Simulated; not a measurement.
With PBEsol (plane waves, PAW), Ge in the cubic phase (Fd-3m; Ge on 32e) relaxes to a = 12.686 Å.

Electronic character: metallic (no gap).

The start of the workflow was typed in or built on a structure type. Its sites differ from those of the usual phase in this space group: another stacking or structure type. Symmetry was held in the PBEsol relaxation; its stability against distortions is not shown here. The volume moved by 47 % from the start of the relaxation. Scalar-relativistic: spin–orbit coupling is off unless named, which matters more the heavier the elements.

Potentials: the later of the program's two PAW sets.
